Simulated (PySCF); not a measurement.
A molecule or molecular ion has these computed properties:

- highest occupied level (B3LYP/def2-TZVPD, PySCF; gas phase, geometry PBE0-D3(BJ)/def2-TZVPD): -14.92 eV
- orbital gap (PBE/def2-TZVPD, PySCF; gas phase, geometry PBE0-D3(BJ)/def2-TZVPD): 2.73 eV
- highest occupied level (ωB97X/def2-TZVPD, PySCF; gas phase, geometry PBE-D3(BJ)/def2-TZVPD): -17.36 eV
- orbital gap (ωB97X/def2-TZVPD, PySCF; gas phase, geometry PBE-D3(BJ)/def2-TZVPD): 9.31 eV
- mean static polarisability (B3LYP/def2-TZVPD, PySCF; gas phase, geometry PBE0-D3(BJ)/def2-TZVPD): 21.3 bohr³
- orbital gap (B3LYP/def2-TZVPD, PySCF; gas phase, geometry PBE0-D3(BJ)/def2-TZVPD): 4.35 eV
- highest occupied level (PBE/def2-TZVPD, PySCF; gas phase, geometry PBE0-D3(BJ)/def2-TZVPD): -13.95 eV
- mean static polarisability (PBE/def2-TZVPD, PySCF; gas phase, geometry PBE0-D3(BJ)/def2-TZVPD): 21.4 bohr³
- mean static polarisability (ωB97X/def2-TZVPD, PySCF; gas phase, geometry PBE-D3(BJ)/def2-TZVPD): 21.6 bohr³

Identify it.
(A) CH6GeS (SMILES C[S][GeH3])
(B) H4Ge (SMILES [GeH4])
(C) HGe⁺ (cation, singlet; SMILES [GeH+])
(D) HClGe (SMILES [Cl][GeH])

C, HGe⁺ (cation, singlet; SMILES [GeH+]). Its positive charge pulls the occupied levels far down. The others differ: HClGe (SMILES [Cl][GeH]) has mean static polarisability 49.4 bohr³ (B3LYP/def2-TZVPD, PySCF; gas phase, geometry ωB97X-D3(BJ)/def2-TZVP) and highest occupied level -7.02 eV (B3LYP/def2-TZVPD, PySCF; gas phase, geometry ωB97X-D3(BJ)/def2-TZVP); CH6GeS (SMILES C[S][GeH3]) has highest occupied level -5.60 eV (PBE/def2-TZVPD, PySCF; gas phase, geometry TPSSh-D3(BJ)/def2-SVP) and highest occupied level -9.15 eV (ωB97X/def2-TZVPD, PySCF; gas phase, geometry TPSSh-D3(BJ)/def2-SVP); H4Ge (SMILES [GeH4]) has orbital gap 7.93 eV (PBE/def2-TZVPD, PySCF; gas phase, geometry ωB97X-D3(BJ)/def2-TZVPD) and mean static polarisability 36.4 bohr³ (PBE/def2-TZVPD, PySCF; gas phase, geometry ωB97X-D3(BJ)/def2-TZVPD).
